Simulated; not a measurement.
MnI₂:
```xyz
3
Lattice="4.1335 0.0000 0.0000 -2.0668 3.5798 0.0000 0.0000 0.0000 6.9119" Properties=species:S:1:pos:R:3 pbc="T T T"
Mn     0.0000     0.0000     0.0000
I      0.0000     2.3865     1.6579
I      2.0668     1.1933     5.2539
```
The run is spin-polarised; directions of the spins, atom by atom: ↑ 0 0.

Relaxed with r²SCAN+D4. Special points in fractions of this cell's reciprocal vectors: Γ (0.000, 0.000, 0.000); M (0.500, 0.000, 0.000); K (0.333, 0.333, 0.000); A (0.000, 0.000, 0.500); L (0.500, 0.000, 0.500); H (0.333, 0.333, 0.500).

List the band energies nearest the valence-band maximum at these points for DFT-r²SCAN+D4 with PAW potentials.

In eV from the valence-band maximum; about four levels below and three above (degenerate sets whole), none deeper than 8.9 eV; points with the same levels are listed once.

| k | below | above |
|---|---|---|
| Γ ↑ | -0.84 -0.84 -0.82 -0.11 -0.11 | 3.51 4.65 6.62 6.62 |
| M ↑ | -2.66 -2.18 -0.62 -0.16 | 3.37 5.20 5.94 |
| K ↑ | -2.27 -2.27 -1.03 -1.03 | 3.50 7.39 7.39 |
| A ↑ | -0.94 -0.94 0.00 0.00 | 4.62 4.76 6.45 6.45 |
| L ↑ | -2.01 -1.94 -0.45 -0.39 | 3.15 4.98 5.90 |
| H ↑ | -2.49 -2.49 -0.42 -0.42 | 4.40 5.73 5.73 |
| Γ ↓ | -1.68 -1.68 -0.71 -0.71 -0.70 | 2.43 2.43 2.54 |
| M ↓ | -2.51 -2.01 -1.93 -1.66 | 2.05 2.87 2.88 |
| K ↓ | -3.17 -3.17 -2.54 -2.14 -2.14 | 2.63 2.87 2.87 |
| A ↓ | -1.62 -1.62 -0.80 -0.80 | 2.43 2.43 2.58 |
| L ↓ | -1.89 -1.85 -1.83 -1.79 | 2.07 2.86 2.91 |
| H ↓ | -3.50 -3.50 -2.85 -1.64 -1.64 | 2.68 2.82 2.82 |

Space group P-3m1 (CdI2 type). The workflow started from a Materials Project entry (that database holds measured and hypothetical structures alike); the Crystallography Open Database files this formula in space group No. 164, but the cells were not matched. Its standing as an ambient phase is unchecked. The cell was relaxed with r²SCAN+D4 under the symmetry of its start; its stability against distortions is not shown here. Magnetic state: ferromagnetic, which is not the lowest found: on coarse meshes all four antiferromagnetic orders tried came out lower, by less than 1 meV per atom. The levels above are for the ferromagnetic order only. Other orbital occupations within this spin state were not tried. No Hubbard U is applied. Spin–orbit coupling is left out wherever it is not named.

Potentials: the later of the program's two PAW sets.
